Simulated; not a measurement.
The relaxed structure here is a generated cell of ReC: the first start was made by placing the elements on the sites of a structure type, and the end was not matched to a known phase here, so it may be hypothetical.

A relaxed structure of ReC. These are PBE (plane waves to 420 eV, PAW, scalar-relativistic) values and carry that method's errors.

```
CELL_PARAMETERS angstrom
      4.51415     0.00000     0.00000
      0.00000     4.51415     0.00000
      0.00000     0.00000     4.51415
ATOMIC_POSITIONS crystal
  Re 0.06100 0.06100 0.06100
  Re 0.56100 0.43900 0.93900
  Re 0.93900 0.56100 0.43900
  Re 0.43900 0.93900 0.56100
  C  0.80436 0.80436 0.80436
  C  0.30436 0.69564 0.19564
  C  0.19564 0.30436 0.69564
  C  0.69564 0.19564 0.30436
```

### Question
Find the space group and the Wyckoff positions (tolerance 0.01 Å).

### Answer
Space group P2₁3 (No. 198); a = b = c = 4.514 Å, α = β = γ = 90.00°

```tsv
atom	site	symmetry	x	y	z
Re	4a	.3.	0.0610	0.0610	0.0610
C	4a	.3.	0.8044	0.8044	0.8044
```

### Question
Give the shortest distances between elements (the closest pairs, up to four, under 3.6 Å).

### Answer
C–Re 2.01 Å; Re–Re 2.88 Å; C–C 2.91 Å.

* **Volume per atom**: 11.50 Å³
* **Density**: 14.31 g/cm³
* **Band gap**: no gap (metallic)
* **Density of states at the Fermi level**: about 0.26 states/eV/atom (0.05 eV Fermi–Dirac broadening, 10×10×10 k-mesh)

No spin polarisation in the result.

The run could not lose the symmetry of its start: the end is stationary, and may be a saddle point rather than a minimum.
